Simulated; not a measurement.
With the unnamed program at the r²SCAN level (PAW), LaGe$_{2}$Ru$_{2}$ in the tetragonal phase (I4/mmm; La on 2a, Ge on 4e, Ru on 4d) relaxes to a = 4.309 Å, c = 10.140 Å. Against the elements it lies at -0.74 eV/atom, with no fitted shifts.

Electronic character: metallic (no gap).

The first step of the workflow began from a Materials Project structure, measured or hypothetical; the Crystallography Open Database copy checked does not list it. Whether it is the stable phase at ambient conditions was not checked. The cell was relaxed with r²SCAN under the symmetry of its start; its stability against distortions is not shown here. The run is not spin-polarised. The references are the lowest solids computed at this level, not always the standard phases. Scalar-relativistic: spin–orbit coupling is off unless named, which matters more the heavier the elements.

Potentials: the earlier of the program's two PAW sets. The files were generated under PBE; for other functionals the program regenerates the frozen cores, and for LDA and PBEsol the local potential too.
